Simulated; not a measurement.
AlRh:
```cif
data_AlRh
_chemical_formula_sum 'Al1 Rh1'
_space_group_name_H-M_alt 'P 1'
_space_group_IT_number 1
_cell_length_a 2.94834
_cell_length_b 2.94834
_cell_length_c 2.94834
_cell_angle_alpha 90.000
_cell_angle_beta 90.000
_cell_angle_gamma 90.000
loop_
_space_group_symop_operation_xyz
  'x, y, z'
loop_
_atom_site_label
_atom_site_type_symbol
_atom_site_fract_x
_atom_site_fract_y
_atom_site_fract_z
_atom_site_occupancy
Al1 Al 0.00000 0.00000 0.00000 1
Rh1 Rh 0.50000 0.50000 0.50000 1
```

Relaxed with LDA.

Problem. Decompose the optical modes at the zone centre into irreducible representations, and say which are infrared and Raman allowed.

Solution. Point group m-3m: Γ_opt = T1u. Infrared: T1u. Raman: none.

Problem. Assign frequencies (DFPT, LDA in a plane-wave PAW code).

Solution. T1u 293 cm⁻¹.

Space group Pm-3m (CsCl type). The workflow started from a Materials Project entry (that database holds measured and hypothetical structures alike); the Crystallography Open Database copy checked does not list it. Its standing as an ambient phase is unchecked. The LDA relaxation kept the symmetry of its start; whether a distortion lowers the energy is not shown. The run is not spin-polarised. As this level gives no gap, phonon frequencies hold no LO–TO term and depend on the k-mesh and smearing (Fermi–Dirac, 0.1 eV here).

Potentials: the earlier of the program's two PAW sets. The files were generated under PBE; for other functionals the program regenerates the frozen cores, and for LDA and PBEsol the local potential too.
